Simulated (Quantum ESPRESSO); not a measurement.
# Strain and stress in Ge4GaSi2N

These are calculations, not measurements. They come from pw.x of Quantum ESPRESSO 7.5, a plane-wave density functional program, with PseudoDojo standard norm-conserving files (v0.5 for PBE, v0.4.1 for LDA and PBEsol). The cells are made up: elements, strain and atom displacements were drawn at random, and nothing was relaxed. There is no spin polarisation, spin-orbit coupling or dispersion term.

The cell has 8 sites of a zincblende or diamond lattice. Sites 1 to 4 hold Ge Ge Ga Ge; sites 5 to 8 hold Ge Si Si N. Cell vectors in Å: (5.754, -0.014, 0.000); (-0.014, 5.754, 0.000); (0.000, 0.000, 5.754). Settings: PBE, cutoff 1143 eV, 6 x 6 x 6 k mesh shifted by half a step, Fermi-Dirac smearing of 0.1 eV.

Each run adds a shear xy (given as the tensor component) to one cell, with the atoms carried along; the vectors above are those of run 5. Stress is positive in tension and P is minus a third of its trace. E is the free energy for each atom above the lowest run shown.

| run | strain (%) | s_xx (GPa) | s_yy (GPa) | s_zz (GPa) | s_xy (GPa) | P (GPa) | E (meV/atom) |
| --- | --- | --- | --- | --- | --- | --- | --- |
| 1 | -2.42 | 6.62 | 7.02 | 6.26 | -2.75 | -6.63 | 11.13 |
| 2 | -2.04 | 6.66 | 7.06 | 6.31 | -2.39 | -6.68 | 8.41 |
| 3 | -1.61 | 6.69 | 7.10 | 6.36 | -1.97 | -6.72 | 5.75 |
| 5 | -0.25 | 6.72 | 7.13 | 6.45 | -0.66 | -6.77 | 0.71 |
| 6 | 0.46 | 6.69 | 7.10 | 6.47 | 0.03 | -6.76 | 0.00 |
| 7 | 1.74 | 6.55 | 6.97 | 6.45 | 1.29 | -6.66 | 2.24 |
| 4 | -0.52 | ? | ? | ? | ? | ? | ? |

A rerun of one of these cells at 1437 eV and k mesh 8 x 8 x 8 moved values by no more than 0.002 eV in the cell's energy, 0.02 GPa in stress and 0.011 eV/Å in force.

## Worked fit

A parabola through the six runs shown gives s_xy = -0.42 + 0.97 e + 0.004 e² GPa, with e in per cent and a scatter of 0.01 GPa. The slope is a stiffness of 97 ± 1 GPa for each unit of this strain at e = 0, twice a shear constant under the stress shown, since the tensor component is half the shear angle. The atoms are clamped, and relaxing them would in general lower it. The error is the larger of the fit's own and the change that a cubic makes, rounded up.

## Withheld run

Question: what s_xy should run 4 give?

The fit gives -0.92 GPa. The calculation gave -0.92 GPa.

| run | strain (%) | s_xx (GPa) | s_yy (GPa) | s_zz (GPa) | s_xy (GPa) | P (GPa) | E (meV/atom) |
| --- | --- | --- | --- | --- | --- | --- | --- |
| 4 | -0.52 | 6.72 | 7.14 | 6.44 | -0.92 | -6.77 | 1.30 |